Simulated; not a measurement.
Total density of states per atom from the unnamed program at the r²SCAN level (PAW), in 0.25 eV bins, energy from the Fermi level:

```
E (eV) | states/eV/atom
    -7.85 | ############# 0.31
    -7.60 | ########################### 0.63
    -7.35 | ############################## 0.71
    -7.10 | ############### 0.35
    -6.85 | ########### 0.27
    -6.60 | ############ 0.29
    -6.35 | ########## 0.25
    -6.10 | ######## 0.20
    -5.85 | ########### 0.25
    -5.60 | ########### 0.26
    -5.35 | ################# 0.40
    -5.10 | ################ 0.37
    -4.85 | ################# 0.40
    -4.60 | ################### 0.44
    -4.35 | ##################### 0.49
    -4.10 | ########################### 0.64
    -3.85 | ############################# 0.68
    -3.60 | ####################### 0.54
    -3.35 | ######################## 0.57
    -3.10 | ####################### 0.55
    -2.85 | ############################ 0.67
    -2.60 | ######################## 0.56
    -2.35 | #################### 0.47
    -2.10 | ############### 0.35
    -1.85 | ############## 0.33
    -1.60 | ########### 0.26
    -1.35 | ######## 0.18
    -1.10 | ###### 0.15
    -0.85 | ##### 0.13
    -0.60 | ##### 0.11
    -0.35 | #### 0.10
    -0.10 | #### 0.09
     0.15 | # 0.03
     0.40 | # 0.03
     0.65 | # 0.03
     0.90 | ## 0.05
     1.15 | ### 0.07
     1.40 | ######### 0.21
     1.65 | ############ 0.28
     1.90 | ############## 0.32
     2.15 | ############ 0.28
     2.40 | ############ 0.28
     2.65 | ############## 0.33
     2.90 | ########## 0.24
     3.15 | ########### 0.26
     3.40 | ######################## 0.56
     3.65 | ######################## 0.57
     3.90 | ##################### 0.49
     4.15 | ##################### 0.49
     4.40 | ####################### 0.55
     4.65 | ##################### 0.50
```

Which compound is it?
A) Ta3N5, Cmcm (Pearson symbol oS32)
B) Ga2PN, P3m1 (Ga on 1a, Ga on 1c, P on 1a, N on 1c)
C) TiTeS, P3m1 (Ti on 1b, Te on 1a, S on 1c)
D) BaTiNOF, Pmmm (Pearson symbol oP5)

B, Ga2PN, P3m1 (Ga on 1a, Ga on 1c, P on 1a, N on 1c). Within 0.5 eV of the Fermi level: P 3p 62 %, Ga 4p 16 %, N 2p 8 %, Ga 4s 7 %. Projections are on Löwdin-orthogonalised atomic valence shells; empty p or d shells of many metals are not among them.

The start of the workflow was typed in or built on a structure type; neither database checked (COD, Materials Project) lists it. Its standing as an ambient phase is unchecked. The r²SCAN relaxation kept the symmetry of its start; whether a distortion lowers the energy is not shown. Scalar-relativistic: spin–orbit coupling is off unless named, which matters more the heavier the elements.

Potentials: the earlier of the program's two PAW sets. The files were generated under PBE; for other functionals the program regenerates the frozen cores, and for LDA and PBEsol the local potential too.
